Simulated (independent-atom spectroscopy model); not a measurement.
## Ion backscattering of YbTlSe₂

Material: YbTlSe₂, density 7.956 g/cm³ (from a DFT-relaxed cell). Calculated for a thin film: kinematic factor at the mean atomic weight, Rutherford cross section in the laboratory frame with L'Ecuyer screening, area = atoms × cross section. Energy loss, isotope splitting and nuclear resonances are left out, resolution is ideal, and atoms about as light as the ion give no peak.

Conditions: 2 MeV ⁷Li ions, scattering angle 170°.

```tsv
energy (keV)	assignment	relative intensity	kinematic factor	cross section (b/sr)
1404	Se	35.4	0.7021	3.34
1703	Yb	75.0	0.8513	14.1
1745	Tl	100.0	0.8726	18.9
```

Q: How do the shares of the listed intensity compare with the atomic fractions?

A: Tl: 47.5 % of the intensity, 25.0 % of the atoms; Yb: 35.6 % of the intensity, 25.0 % of the atoms; Se: 16.8 % of the intensity, 50.0 % of the atoms. The Rutherford cross section grows roughly as Z².
